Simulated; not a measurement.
In plane-wave PAW PBE, Ti$_{2}$BiN in the hexagonal phase (P6_3/mmc; Ti on 4f, Bi on 2c, N on 2a) relaxes to a = 3.304 Å, c = 13.230 Å. Bi has 12 nearest neighbours from 3.02 Å (anticuboctahedral); N has 6 nearest neighbours from 2.14 Å (octahedral). Its formation energy from the elements is -0.88 eV/atom, with no fitted shifts.

Electronic character: metallic (no gap). Gap from PBE with spin–orbit coupling: none (metallic). The magnetic state found is non-magnetic (starting moments vanished).

An equation-of-state fit gives a bulk modulus of 116 GPa.

The start of the workflow was typed in or built on a structure type; neither database checked (COD, Materials Project) lists it. Whether it is the stable phase at ambient conditions was not checked. The PBE relaxation kept the symmetry of its start; whether a distortion lowers the energy is not shown. The workflow began spin-polarised and lost its moments. The references are the lowest solids computed at this level, not always the standard phases (solids in place of the gases). Scalar-relativistic: spin–orbit coupling is off unless named, which matters more the heavier the elements.

Potentials: the later of the program's two PAW sets.
